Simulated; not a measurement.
Rigid (100) slab of GdIn, space group Pm-3m (No. 221):

```
CELL_PARAMETERS angstrom
3.81144 0.00000 0.00000
0.00000 3.81144 0.00000
0.00000 0.00000 22.71717
ATOMIC_POSITIONS crystal
In 0.50000 0.50000 0.37417
Gd 0.00000 0.00000 0.45806
In 0.50000 0.50000 0.54458
Gd 0.00000 0.00000 0.62525
```

These are results of DFT PBE+U, scalar-relativistic, plane waves, PAW, not measurements. Settings: cutoff 420 eV, Γ-centred mesh 7×7×1 on the computed 5-atom cell, Gaussian smearing of 0.10 eV; U_eff Gd 6.00 eV on the f shells (Löwdin-orthogonalised atomic orbitals); collinear spin with starting moments 0.0 8.0 0.0 8.2 1.0 μB. A dipole correction removes the field between periodic images along c.

An adatom of H is held over the places (i/4, j/4) of the 1×1 surface cell, counted from the highest atom (Gd), and only its height relaxes; one adatom per 14.5 Å².

(1) What is the energy landscape, counted from its lowest point?

The slab is thin and held rigid, with forces of up to 0.8 eV/Å left on its atoms, so relaxing it could reorder the places.

The state reached may not be the lowest one. Spin-orbit coupling is left out, which matters for the bands of heavy elements. The CsCl structure is a prototype's; whether GdIn takes it wasn't checked.

## Answers

(1) Energies in eV:

```
i   j=0   j=1   j=2   j=3
0  0.96  0.71  0.00  0.71
1  0.71  0.60  0.29  0.60
2  0.00  0.29  0.59  0.29
3  0.71  0.60  0.29  0.60
```

Heights over the highest slab atom in Å:

| i | j=0 | j=1 | j=2 | j=3 |
| --- | --- | --- | --- | --- |
| 0 | 1.98 | 1.76 | 1.10 | 1.76 |
| 1 | 1.76 | 1.54 | 1.00 | 1.54 |
| 2 | 1.10 | 1.00 | 0.70 | 1.00 |
| 3 | 1.76 | 1.54 | 1.00 | 1.54 |

Wall time of the runs, where recorded: PBE+U single point (2 atoms), 2.3 s; PBE+U cell relaxation (2 atoms), 16 s; PBE+U relaxation (7 runs, 4 to 5 atoms), 37 s to 2.1 min each. They ran on 4 threads of Arm Neoverse V1. Launch command: `dft run input.yaml --threads 4 --pin off --max-ram 10240MiB --backend cpu --events-out ev --progress --plain --runs-dir out`. The times give a sense of scale, and aren't a controlled comparison. The hosts were shared with other jobs. The program was a development build.
